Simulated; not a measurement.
## From the elastic tensor of Pt3Pb at 3 GPa (stress–strain coefficients) to moduli and sound speeds

Theory: DFT PBEsol, scalar-relativistic, plane waves, PAW. Settings: 420 eV plane-wave cutoff, Γ-centred 10×10×10 mesh, Fermi-Dirac smearing of 0.15 eV. No spin polarisation.

Symmetry: Pm-3m, No. 221, cubic system. Conventional cell: a = 4.050 Å, b = 4.050 Å, c = 4.050 Å, α = 90.00°, β = 90.00°, γ = 90.00°. Pt (site symmetry 4/mmm) is surrounded by 8 Pt at 2.86 Å and 4 Pb at 2.86 Å. Pb (site symmetry m-3m) has 12 Pt at 2.86 Å as nearest neighbours.

In a metal, frequencies and elastic constants depend on the k mesh and the smearing, soft modes and shear constants most. Spin–orbit coupling is left out, which can shift energies with elements as heavy as these.

Relaxed-ion constants (GPa, on the Cartesian axes of the calculation):
C11 = 279.1, C12 = 189.7, C13 = 189.7, C22 = 279.1, C23 = 189.7, C33 = 279.1, C44 = 67.2, C55 = 67.2, C66 = 67.2 GPa; the others vanish.

Density 19.815 g/cm³; 4 atoms in 66.41 Å³.

The values that follow are for a polycrystal of randomly turned grains, by Hill's mean where one number stands.

With S = C⁻¹: B_V = (C11+C22+C33+2(C12+C13+C23))/9, G_V = (C11+C22+C33−C12−C13−C23+3(C44+C55+C66))/15, 1/B_R = S11+S22+S33+2(S12+S13+S23), 15/G_R = 4(S11+S22+S33−S12−S13−S23)+3(S44+S55+S66); Hill is their mean. Then v_l = √((B+4G/3)/ρ), v_t = √(G/ρ), v_m = [(2/v_t³+1/v_l³)/3]^(−1/3) and Θ = (ħ/k_B)·v_m·(6π²n/V)^(1/3) for n atoms in the volume V; E = 9BG/(3B+G), ν = (3B−2G)/(2(3B+G)) and A^U = 5G_V/G_R + B_V/B_R − 6.

| Quantity | Value |
| --- | --- |
| Bulk modulus, Voigt / Reuss / Hill | 219.5 / 219.5 / 219.5 GPa |
| Shear modulus, Voigt / Reuss / Hill | 58.2 / 55.9 / 57.1 GPa |
| Young's modulus | 158 GPa |
| Poisson ratio | 0.380 |
| Pugh ratio B/G | 3.85 |
| Universal anisotropy index | 0.20 |
| Longitudinal and transverse sound speeds | 3862 and 1697 m/s |
| Debye temperature from the mean sound speed | 224 K |

Cost: 1 run of about 1.3 core-minutes, on Intel Xeon Platinum 8488C (Sapphire Rapids) (shared hosts).